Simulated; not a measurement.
Given:

CsBr:
```
CsBr
1.0
    4.32371     0.00000     0.00000
    0.00000     4.32371     0.00000
    0.00000     0.00000     4.32371
Cs Br
1 1
Cartesian
  0.00000   0.00000   0.00000
  2.16186   2.16186   2.16186
```

This is the r²SCAN-relaxed structure.

**Question.** All from r²SCAN (plane waves, PAW), unless another level is named. Give the Bader charges.

**Answer.** Cs +0.84, Br -0.84 e.

Space group Pm-3m (CsCl type). The cell was relaxed with r²SCAN under the symmetry of its start. Scalar-relativistic: spin–orbit coupling is off unless named, which matters more the heavier the elements.

Potentials: the later of the program's two PAW sets.
